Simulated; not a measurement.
InP:
```
CELL_PARAMETERS angstrom
      4.20660     0.00000     0.00000
     -2.10330     3.64302     0.00000
      0.00000     0.00000     6.90240
ATOMIC_POSITIONS crystal
  In 0.66667 0.33333 0.50014
  In 0.33333 0.66667 0.00014
  P  0.66667 0.33333 0.87486
  P  0.33333 0.66667 0.37486
```

Relaxed with PBE. Special points in fractions of this cell's reciprocal vectors: Γ (0.000, 0.000, 0.000); M (0.500, 0.000, 0.000); K (0.333, 0.333, 0.000); A (0.000, 0.000, 0.500); L (0.500, 0.000, 0.500); H (0.333, 0.333, 0.500).

Task: List the band energies nearest the valence-band maximum at these points for plane-wave PAW PBE.

Result: In eV from the valence-band maximum; about four levels below and three above (degenerate sets whole), none deeper than 8.9 eV; points with the same levels are listed once.

| k | below | above |
|---|---|---|
| Γ | -0.96 -0.96 -0.10 0.00 0.00 | 0.50 1.14 3.96 3.96 |
| M | -3.29 -2.19 -1.82 -0.94 | 1.87 2.44 3.68 |
| K | -3.65 -2.39 -2.39 -2.17 | 2.70 4.11 4.11 |
| A | -0.53 -0.53 -0.53 -0.53 | 1.69 1.69 4.54 4.54 4.54 4.54 |
| L | -1.71 -1.71 -1.65 -1.65 | 1.74 1.74 3.32 3.32 |
| H | -3.04 -3.04 -1.36 -1.36 | 2.48 2.48 4.68 4.68 |

Space group P6_3mc (wurtzite). The workflow started from a Materials Project entry (that database holds measured and hypothetical structures alike); the Crystallography Open Database copy checked does not list it. It is not the phase usual at ambient conditions (space group No. 216). The PBE relaxation kept the symmetry of its start; its stability against distortions is not shown here. Scalar-relativistic: spin–orbit coupling is off unless named, which matters more the heavier the elements.

Potentials: the later of the program's two PAW sets.
